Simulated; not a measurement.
A comparison from first-principles data. When a metal or semiconductor film converts to its oxide, the product takes more or less room than the layer it consumed. Under 1 the scale is porous; far over 2 it tends to buckle or spall.

The reference row is sapphire. A film 10 nm thick converts fully, free to grow only along its normal.

Computed with a plane-wave PAW program, with an older set of its potentials. volume per atom: r²SCAN, relaxed cell; the element's atomic volume: r²SCAN, the element in its room-temperature structure; ΔH_f: r²SCAN, 0 K, against the elements in the same set-up, no fitted corrections.

Spin–orbit coupling is left out unless named. ΔH_f counts from the lowest computed solid of each element, oxygen or nitrogen as a molecular crystal: Al (Fm-3m), Ga (Cmce), Ge (Fd-3m), O (C2/m, antiferromagnetic), Ru (P6_3/mmc).

| crystal | V (Å³/atom) | atoms per host atom | V of the element (Å³/atom) | ΔH_f (eV/atom) |
|---|---|---|---|---|
| GeO2 (rutile) | 9.32 | 3.000 | 22.81 | −1.783 |
| RuO2 (rutile) | 10.40 | 3.000 | 13.51 | −1.150 |
| sapphire (α-Al2O3), reference | 8.49 | 2.500 | 15.89 | −3.283 |
| β-Ga2O3 | 10.50 | 2.500 | 19.23 | −2.060 |

Working rules: volume per host atom = V × atoms per host atom; ratio = product volume per host atom/element's volume; thickness = start × ratio.

Task: From the table, find product volume per host atom, Pilling–Bedworth ratio and final thickness for GeO2.

Result: 
1. product volume per host atom: 9.32 × 3.000 = 27.960 Å³
2. Pilling–Bedworth ratio: 27.960/22.81 = 1.226
3. final thickness: 10 × 1.226 = 12.3 nm

Task: Which order results for Pilling–Bedworth ratio (lowest first)?

Result: The same steps for every row:

| crystal | product volume per host atom (Å³) | Pilling–Bedworth ratio | final thickness (nm) |
|---|---|---|---|
| GeO2 (rutile) | 27.960 | 1.226 | 12.3 |
| RuO2 (rutile) | 31.200 | 2.309 | 23.1 |
| sapphire (α-Al2O3), reference | 21.225 | 1.336 | 13.4 |
| β-Ga2O3 | 26.250 | 1.365 | 13.7 |

In order of Pilling–Bedworth ratio, lowest first: GeO2 (1.226 ± 0.041), sapphire (1.336 ± 0.044) ≈ β-Ga2O3 (1.365 ± 0.045), RuO2 (2.309 ± 0.077). The ± follows from allowances picked for this note (volume per atom 1 %, element's atomic volume 1 %, 3 % for the model), carried to first order and added in quadrature; ≈ joins neighbours closer than their two ± added in quadrature.

Under 1: none. From 1 to 2: GeO2, sapphire, β-Ga2O3. Over 2: RuO2.

Grown layers are often amorphous and less dense than these crystals (thermal SiO2 exceeds the quartz figure). Phases over 50 meV/atom above the lowest one at hand were not drawn (by r²SCAN where it compared them, else by the largest value; a layered or molecular lowest phase counts only with a dispersion term); other phases could lie lower still. Rows were sampled with a lean to familiar crystals, related or not, whatever their agreement with measurement; tables with many equal figures were not kept. Limits of the draw: ΔH_f under −0.1 eV/atom, no layered crystals; for ΔH_f, runs without a dispersion term, no Mn, and elements whose lowest cell is their usual one. As a rule kept out of such tables: 4f compounds, open-shell compounds run without a Hubbard term, cells found unstable in the tests at hand, cells close to a higher symmetry, and runs set to a pressure or over 12 % in volume from the crystal's fullest run.
